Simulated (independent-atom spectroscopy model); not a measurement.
X-ray reflectivity of Hf / Al₂O₃

Model calculation of the specular X-ray reflectivity by Parratt recursion with Névot-Croce roughness and Henke factors; no beam divergence or background; θ is the grazing angle of incidence, not 2θ. Photon energy 6930.3 eV; layers from the top.

| layer | density (g/cm³) | thickness (nm) | roughness of its top (nm) |
| --- | --- | --- | --- |
| Hf | 12.44 | 3.76 | 0.45 |
| Al₂O₃ | 3.95 | substrate | 0.51 |

(θ (°), log₁₀ R): (0.100, -0.02), (0.150, -0.03), (0.200, -0.04), (0.250, -0.06), (0.300, -0.08), (0.350, -0.26), (0.400, -0.44), (0.450, -0.57), (0.500, -0.70), (0.550, -0.82), (0.600, -0.94), (0.650, -1.06), (0.700, -1.18), (0.750, -1.31), (0.800, -1.44), (0.850, -1.57), (0.900, -1.71), (0.950, -1.85), (1.000, -2.01), (1.050, -2.17), (1.100, -2.34), (1.150, -2.53), (1.200, -2.73), (1.250, -2.95), (1.300, -3.18), (1.350, -3.43), (1.400, -3.67), (1.450, -3.85), (1.500, -3.91), (1.550, -3.88), (1.600, -3.80), (1.650, -3.74), (1.700, -3.68), (1.750, -3.65), (1.800, -3.64), (1.850, -3.64), (1.900, -3.65), (1.950, -3.68), (2.000, -3.72), (2.050, -3.77), (2.100, -3.84), (2.150, -3.91), (2.200, -3.99), (2.250, -4.09), (2.300, -4.19), (2.350, -4.31), (2.400, -4.44), (2.450, -4.58), (2.500, -4.73), (2.550, -4.89)

The reflectivity stays below one half from 0.4° on. Away from its ends the grid shows 1 minimum deeper than 0.02 in log₁₀ R, and log₁₀ R is -4.9 at 2.55°.
